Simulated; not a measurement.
The computed numbers are results of PBE, scalar-relativistic (collinear spin) in a plane-wave PAW code at 420 eV, 14×14×14 k-mesh, Gaussian smearing of 0.05 eV; PAW files: the program's generated set soft_2.

A compound XCo2 has these computed properties.

- Space group: I4/mmm (No. 139)
- Conventional cell: a = 3.162 Å, b = 3.162 Å, c = 10.023 Å, α = 90.00°, β = 90.00°, γ = 90.00°
- Volume: 16.70 Å³/atom
- Band gap: zero (metallic)
- Density of states at the Fermi level: 1.6 states/(eV·atom)
- Magnetic state: ferromagnetic
- Site spin moments: X 6.52; Co 1.56 μB
- Spin moment of the cell: 9.85 μB
- Bader charges: X 0.80; Co -0.40 e
- f electrons (orthogonalised atomic orbitals): X 7.26

Sites: X on 2a, Co on 4e.

**Question.** Which element is X?
A. Ac
B. Th
C. Cm
D. Pa

**Answer.** C. X is Cm, so the compound is CmCo2.

The structure was built from a prototype; whether the compound forms in it isn't claimed.

Without a U the 5f levels of Cm lie too near the Fermi level, so their share of the states there, and what hangs on it, is overstated. No spin–orbit coupling, a notable omission for heavy elements. Site moments are of spin, integrated over atomic spheres. The moments were started parallel, and the real magnetic order may be another.

The run behind this (3 atoms in its input, 2 SCF iterations) took 53 s of wall time on 2 threads (processor not recorded). The program was a development build.
